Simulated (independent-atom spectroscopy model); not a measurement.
**ErTlS₂: calculated X-ray and electron spectroscopy data**

Density 7.12 g/cm³ (from a cell in the Crystallography Open Database); formula mass 436 g/mol; mass fractions Er 38.4 %, Tl 46.9 %, S 14.7 %.

**Photoelectron survey.** Simulated without chemical shifts from Dirac-Slater cross sections, dipole angular factors and TPP-2M paths; analyser transmission is flat. The TPP-2M gap parameter is set to 0, which shortens the paths if the solid is an insulator. Listed are full shells bound by more than 14 eV, with kinetic energy above 150 eV and area above 1 % of the strongest (a doublet is listed only if both partners pass the cuts on binding and kinetic energy, and then whole if its stronger partner passes 1 %); Auger lines and the 2s levels of N, O and F are left out, and shallow levels are bands in real solids.

Conditions: photon energy 1486.7 eV, 60° between source and analyser.

Peaks as binding energy (eV) (assignment, relative intensity): 24.7 (Er 5p3/2, 5.1), 31.4 (Er 5p1/2, 2.4), 50.6 (Er 5s, 2.6), 73.5 (Tl 5p3/2, 10.7), 94.6 (Tl 5p1/2, 4.3), 117.8 (Tl 4f7/2, 93.0), 122.2 (Tl 4f5/2, 73.0), 136.0 (Tl 5s, 4.4), 162.5 (S 2p3/2, 17.4), 163.6 (S 2p1/2, 8.9), 167.6 (Er 4d, 100.0), 230.9 (S 2s, 23.1), 320.2 (Er 4p3/2, 32.8), 366.2 (Er 4p1/2, 14.2), 385.0 (Tl 4d5/2, 87.3), 405.7 (Tl 4d3/2, 58.3), 449.8 (Er 4s, 11.6), 609.5 (Tl 4p3/2, 36.9), 720.5 (Tl 4p1/2, 11.4), 846.2 (Tl 4s, 9.6).

**Electron-excited X-ray lines.** Simulated for a thin foil from relativistic binary-encounter-Bethe cross sections with tabulated yields, Coster-Kronig feeding and branching; no absorption or detector response. Only a fixed set of main lines is modelled (Kα, Kβ; from Sc Lℓ, Lη, Lα, Lβ1-4,6,15, Lγ1-3; from Gd Mα and Mβ, which are rough), and Siegbahn partners within 80 eV are merged at their weighted mean. Lines under 0.5 % are left out.

Conditions: 120 keV beam, spectrum up to 10 keV.

| energy (keV) | assignment | relative intensity |
| --- | --- | --- |
| 1.405 | Er Mα1,2 | 64.2 |
| 1.449 | Er Mβ | 22.0 |
| 2.270 | Tl Mα1,2 | 85.7 |
| 2.307 | S Kα1,2 | 100.0 |
| 2.362 | Tl Mβ | 44.9 |
| 2.464 | S Kβ1,3 | 6.2 |
| 6.151 | Er Lℓ | 2.1 |
| 6.944 | Er Lα1,2 | 48.3 |
| 7.058 | Er Lη | 0.56 |
| 7.745 | Er Lβ4 | 4.0 |
| 7.811 | Er Lβ1 | 21.0 |
| 7.939 | Er Lβ3 | 5.4 |
| 8.189 | Er Lβ2,15 | 8.2 |
| 8.953 | Tl Lℓ | 2.5 |
| 9.088 | Er Lγ1 | 3.7 |
| 9.412 | Er Lγ2,3 | 2.3 |

**Electron mean free paths.** Calculated: TPP-2M for λ, Dirac partial waves of free atoms for elastic scattering, and the effective attenuation length L = λ(1 − 0.738 ω), ω being the single-scattering albedo. The TPP-2M gap parameter is set to 0, which shortens the paths if the solid is an insulator. Both formulas are extrapolated above 2 keV.

TPP-2M valence count per formula unit: 24; free-electron plasmon energy 18.0 eV.

| energy (eV) | inelastic λ (nm) | elastic (nm) | transport (nm) | albedo | attenuation length (nm) |
| --- | --- | --- | --- | --- | --- |
| 100 | 0.514 | 0.329 | 1.17 | 0.305 | 0.398 |
| 120 | 0.544 | 0.361 | 1.38 | 0.283 | 0.431 |
| 200 | 0.686 | 0.466 | 2.13 | 0.243 | 0.562 |
| 300 | 0.866 | 0.592 | 2.65 | 0.247 | 0.709 |
| 500 | 1.21 | 0.799 | 3.46 | 0.259 | 0.980 |
| 1400 | 2.59 | 1.41 | 8.46 | 0.234 | 2.14 |
| 3000 | 4.74 | 2.18 | 20.8 | 0.185 | 4.10 |
| 6950 | 9.49 | 3.64 | 65.7 | 0.126 | 8.60 |
